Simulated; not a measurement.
## (K,Rb) mixing in the structure of K

Theory: DFT PBE, scalar-relativistic, plane waves, PAW. Settings: 420 eV cutoff, 6×6×6 k-mesh, Gaussian smearing of 0.10 eV, no spin polarisation.

The relaxed crystal:

```xyz
8
Lattice="-5.2826 -5.2826 5.2826 -5.2826 5.2826 -5.2826 5.2826 -5.2826 -5.2826" Properties=species:S:1:pos:R:3 pbc="T T T"
K    -2.6413   -2.6413   -2.6413
K     0.0000    0.0000   -5.2826
K     0.0000   -5.2826    0.0000
K     2.6413   -2.6413   -2.6413
K    -5.2826    0.0000    0.0000
K    -2.6413    2.6413   -2.6413
K    -2.6413   -2.6413    2.6413
K     0.0000    0.0000    0.0000
```

Rb takes some of the 8 K sites (atoms counted from 1 in the order above); cell and atoms are relaxed within the symmetry of each ordered start. A cell counts as relaxed under 0.15 GPa, and some kept their start between the end members' lattices, so volumes are rough. In these cells symmetry holds every atom in place, which can leave the energies too high. The mixing energy is per mixed site over the two end members in this structure and cell, which needn't be the stable phases, so a gain doesn't show that the mixture is stable. These are small ordered cells, not random alloys.

End members: K at 73.71 Å³/atom and Rb at 91.10 Å³/atom.

Task: Do K and Rb mix with a gain or a cost in energy here?

Result: Nearly ideally: 3.5 meV/site at x = 0.250 (sites 2 8), 3.6 meV/site at x = 0.250 (sites 7 8), 4.5 meV/site at x = 0.500 (sites 2 4 5 8), 4.8 meV/site at x = 0.500 (sites 1 2 5 6), 3.5 meV/site at x = 0.750 (sites 2 4 5 6 7 8), 1.9 meV/site at x = 0.875 (sites 1 2 3 4 5 6 7).

Cost: 8 runs of about 12 core-minutes in all, on Intel Xeon Platinum 8488C (Sapphire Rapids) (shared hosts).